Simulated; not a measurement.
### Question
Monolayer BrSi (capped honeycomb (chair)-type, P-3m1 in the vacuum cell, 4 atoms) is relaxed with r²SCAN+D4 (plane waves, PAW). What in-plane lattice and thickness result?

### Answer
a = 3.921 Å; 5.18 Å between the outermost nuclei.

Valence-band maximum: at Γ. Conduction-band minimum: at Γ. Hole effective mass, in the valley at Γ: band 1: 0.89 mₑ; band 2: 0.16 mₑ. Electron effective mass with spin–orbit coupling, in the valley at Γ: 0.21 mₑ. Hole effective mass with spin–orbit coupling, in the valley at Γ: 0.28 mₑ. Gap with spin–orbit coupling: 1.42 eV. HSE06 gap on the r²SCAN+D4 cell: 2.04 eV. HSE06 ionisation potential: 5.96 eV. Bader charges: Si +0.67, Br -0.67 e.

The layer was typed in or built on a layer type; whether it exists free-standing was not checked. The cell was relaxed with r²SCAN+D4 under the symmetry of its start; its stability against distortions is not shown here. Scalar-relativistic: spin–orbit coupling is off unless named, which matters more the heavier the elements.

Potentials: the later of the program's two PAW sets.
